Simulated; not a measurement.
# Single run: CeSi$_{2}$Os$_{2}$

Run with:

```bash
dft run input.yaml --threads 1 --pin off --max-ram 2560MiB --backend cpu --events-out ev --progress --plain --runs-dir out
```

input.yaml:

```yaml
crystal:
  lattice:
    - [0.0, 4.155796, 0.0]
    - [4.155796, 0.0, 0.0]
    - [2.077898, 2.077898, -4.978098]
  atoms:
    - { symbol: Os, position: [0.75, 0.25, 0.5] }
    - { symbol: Os, position: [0.25, 0.75, 0.5] }
    - { symbol: Si, position: [0.375, 0.375, 0.25] }
    - { symbol: Si, position: [0.625, 0.625, 0.75] }
    - { symbol: Ce, position: [0.0, 0.0, 0.0] }
  symmetry: { detect: false }
kpoints:
  mp_grid: { grid: [5, 5, 5], shift: [0, 0, 0] }
magnetization:
  spin_polarized: false
scf:
  occupations: { method: fermi_dirac }
hamiltonian:
  pseudopotentials: { kind: paw }
  xc: r2scan
basis:
  ecutwfc: 500
output:
  forces: true
  stress: true
  eigenvalues: true
```

Origin of the cell: a known structure type with other elements, at an estimated volume, so it need not be a known compound.

The smearing width isn't typed, so it takes its default of 0.1 eV.

Output (shortened):

```
SCF iter   1: F=—  HF=-30670.009670 eV  Δρ=1.19e-1  dr2=6.68e0  dr2_τ=1.81e-1
SCF iter   2: F=—  HF=-30667.648692 eV  Δρ=6.05e-2  dr2=1.52e0  dr2_τ=3.13e-1  defer=94
SCF iter   3: F=—  HF=-30667.078260 eV  Δρ=1.53e-2  dr2=1.05e-1  dr2_τ=9.07e-2  defer=19
SCF iter   4: F=—  HF=-30667.297845 eV  Δρ=5.66e-3  dr2=1.81e-2  dr2_τ=1.69e-3
SCF iter   5: F=—  HF=-30667.062213 eV  Δρ=2.76e-3  dr2=7.36e-3  dr2_τ=1.05e-4
SCF iter   6: F=—  HF=-30666.919849 eV  Δρ=9.93e-4  dr2=1.31e-3  dr2_τ=5.54e-5
SCF iter   7: F=—  HF=-30666.893286 eV  Δρ=2.39e-3  dr2=1.85e-3  dr2_τ=2.79e-4
SCF iter   8: F=—  HF=-30666.906391 eV  Δρ=7.71e-4  dr2=5.89e-4  dr2_τ=1.20e-4
SCF iter   9: F=—  HF=-30666.905369 eV  Δρ=5.22e-4  dr2=4.38e-4  dr2_τ=7.73e-5
SCF iter  10: F=—  HF=-30666.904349 eV  Δρ=4.21e-4  dr2=2.99e-4  dr2_τ=7.72e-5
SCF iter  11: F=—  HF=-30666.904358 eV  Δρ=1.56e-4  dr2=3.59e-5  dr2_τ=6.03e-6
SCF iter  12: F=—  HF=-30666.904261 eV  Δρ=1.63e-4  dr2=4.80e-5  dr2_τ=8.97e-6
SCF iter  13: F=—  HF=-30666.904239 eV  Δρ=2.16e-5  dr2=5.97e-7  dr2_τ=1.37e-8
SCF iter  14: F=-30666.904239 eV  HF=-30666.904239 eV  Δρ=1.02e-5  dr2=9.37e-8  dr2_τ=1.85e-9
SCF 1 converged in 14 iterations: F = -30666.904239 eV  dr2 = 9.37e-8
SCF converged after 14 iterations
Free energy (F): -30666.904239 eV
Harris-Foulkes:  -30666.904239 eV  (|F-HF|=5.24e-8)
Internal energy: -30666.736891 eV  (E = F + TS)
E sigma→0 (E₀):  -30666.820565 eV
Entropy (-TS):   -0.167348 eV (-33.470 meV/atom)
Fermi energy:    16.328166 eV
--- Per-component energies (eV) ---
  E_band       = -337.980497
  E_kinetic    = 1594.148230
  E_local      = -3370.818997  (includes V_loc(G=0)·N_el)
  E_nonlocal   = -8.104668
  E_hartree    = 1397.952384
  E_xc         = -835.059614
  E_vxc        = -1015.767354  (∫ρ·V_xc dr)
  E_paw        = -24610.063206  (= ΣΔE_a)
  E_vpaw       = -389.702307  (= ΣTr[D̂ρ^β])
  E_aug_tail   = -0.000280  (compensation charges beyond the density's cutoff)
  E_vtau       = 56.358723  (kinetic-family band-sum trace: ∫τ·v_τ [+ j·A + Jᵃ·Aᵃ] dr)
  E_ewald      = -4833.950225
  E_core_change = -0.840515  (= ΣΔE_core)
  E_smearing   = -0.167348  (= −TS)
  Σ components = -30666.904239   (vs F -30666.904239, Δ=0.00e0)
--- Forces (eV/Å), atoms counted from 1 ---
  atom   1  Os    -0.000000     0.000000     0.000000
  atom   2  Os     0.000000    -0.000000     0.000000
  atom   3  Si     0.000000     0.000000    -0.986449
  atom   4  Si    -0.000000    -0.000000     0.986449
  atom   5  Ce     0.000000     0.000000     0.000000
  max |Σ_I F_I| component: 1.65e-7 eV/Å
--- Stress (GPa, compression-positive) ---
       -1.603694      -0.000001      -0.000001
       -0.000001      -1.603694      -0.000001
       -0.000001      -0.000001      -5.808428
  P = ⅓ Tr σ = -3.0053 GPa (-30.053 kbar)
```

Caveats: f shells without a U or exact exchange are poorly placed; no spin polarisation, so a magnetic state may lie lower; no spin-orbit coupling, though heavy elements are present; the k mesh is coarse if the cell is a metal.

Time: 40 s on 1 thread of Intel(R) Xeon(R) 6975P-C (Granite Rapids), on a shared host, peak memory 0.72 GiB, from the program's own first density.
